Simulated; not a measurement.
The slice is one period of a (100) plane through atoms; its size isn't given.

These are LDA (plane waves to 420 eV, PAW, scalar-relativistic) values and carry that method's errors. Inside the PAW spheres the values are not all-electron values, and peaks at nuclei hang on which shells count as valence.

```
|@@@@%*=:............:=*%@@@|
|@@@@#*-:.          .:-*#@@@|
|@@@%*=-.            .-=*%@@|
|%%#*+-:.            .:-+*#%|
|#**+-:.              .:-+**|
|+==-:..              ..:-==|
|---::..              ..::--|
|--:::..              ..:::-|
|---::...            ...::--|
|=---::..... .... .....::---|
|===--::..............::--==|
|*++=--::::::::::::::::--=++|
|#**+=--::::------::::--=+**|
|##*+==-:::-======-:::-==+*#|
|%##*+=-::--=++++=--::-=+*##|
|###*==-::--=++++=--::-==*##|
|##*+=--::--=++++=--::--=+*#|
|**+==-::::-==++==-::::-==+*|
|+==--::::::-====-::::::--==|
|=---::...:::----:::...::---|
|-::::.....::::::::.....::::|
|:::........::::::........::|
|::.........::::::.........:|
|::.........::::::.........:|
|-:::......::::::::......:::|
|===-:.....::::::::.....:-==|
|#**+-:....::::::::....:-+**|
|%%#*+-:....::::::....:-+*#%|
|@@@%*+-:....::::....:-+*%@@|
|@@@@#*=:............:=*#@@@|
|@@@@%*=:............:=*%@@@|
|%@@@%*=:............:=*%@@@|
```
Scale: ten equal steps from -0.95 (start of ' ') to 0.62 (end of '@'), in the order ' .:-=+*#%@'. Values: log₁₀ of the valence density in e/Å³. The map has 27 points along u (one character each, u = 0 at the left) and 32 along v (v = 0 in the bottom row). The scale is logarithmic, as a density can span decades between atoms and voids.

```
|xxx9973001233333321003799xx|
|xxx9962001233333321002699xx|
|x99974000123333332100047999|
|999751000123333332100015799|
|776410000122333322100001467|
|332100001222222222210000123|
|111111122222111122222111111|
|112223333221111112233332221|
|222334443210000001234443322|
|222234443210000001234443222|
|222223443110000001134432222|
|332223332100011000123332223|
|443222332111122111123322234|
|544322322112333321122322344|
|554332221123444432112223345|
|444332221123444432112223344|
|443322221123444432112222334|
|333222221112333321112222233|
|222222221111122111112222222|
|222233221100111100112233222|
|333333322111111111122333333|
|333333322211111111222333333|
|222222333222222222233322222|
|111111233333333333333211111|
|110000123333333333332100001|
|442100013333333333331000124|
|886410012333322333321001468|
|999741002333222233320014799|
|x99973101233222233210137999|
|xxx9851012333223332101589xx|
|xxx9972001233333321002799xx|
|xxxx97300123333332100379xxx|
```
Scale: ten equal steps from 0.08 (start of '0') to 0.83 (end of '9'), in the order '0123456789'. Values: electron localisation function (ELF). The map has 27 points along u (one character each, u = 0 at the left) and 32 along v (v = 0 in the bottom row). Points within 0.5 Å of a nucleus are blanked (x), as the pseudised field means little there.

Q: Which relaxed crystal do these maps come from?
(A) WP (space group Pnma)
(B) ZrRh (space group Pnma)
(C) YCu (space group Pnma)

A: B, ZrRh (space group Pnma). Atoms on the slice: Zr at (0.00, 0.00)

All were relaxed with their symmetry unable to fall. Spin-orbit coupling is left out. This structure of YCu comes from the Materials Project and wasn't matched to a measured cell, so whether it has been observed is unchecked; the measured ambient cells at hand have space group No. 221. WP is run without spin polarisation. YCu is run without spin polarisation. ZrRh is run without spin polarisation.
